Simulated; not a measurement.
A starting guess for AlP:

```
CELL_PARAMETERS angstrom
      2.93904     0.00000     0.00000
      0.00000     2.93904     0.00000
      0.00000     0.00000     2.93904
ATOMIC_POSITIONS crystal
  Al 0.00000 0.00000 0.00000
  P  0.50000 0.50000 0.50000
```

### Question
What pressure does PBEsol in a plane-wave PAW code find here?

### Answer
21.1 GPa.

### Question
Cell and atoms are relaxed under the start's symmetry. What changes?

### Answer
The volume grows by 16.2 % and the energy changes by -116 meV/atom; space group Pm-3m. Structure at the end of this first relaxation, on a coarse k-mesh:
```
CELL_PARAMETERS angstrom
      3.08949     0.00000     0.00000
      0.00000     3.08949     0.00000
      0.00000     0.00000     3.08949
ATOMIC_POSITIONS crystal
  Al 0.00000 0.00000 0.00000
  P  0.50000 0.50000 0.50000
```

The start of the workflow was typed in or built on a structure type; neither database checked (COD, Materials Project) lists it. It is not the phase usual at ambient conditions (space group No. 216). Symmetry was held in the PBEsol relaxation. At this level the phase is mechanically unstable.

Potentials: the earlier of the program's two PAW sets. The files were generated under PBE; for other functionals the program regenerates the frozen cores, and for LDA and PBEsol the local potential too.
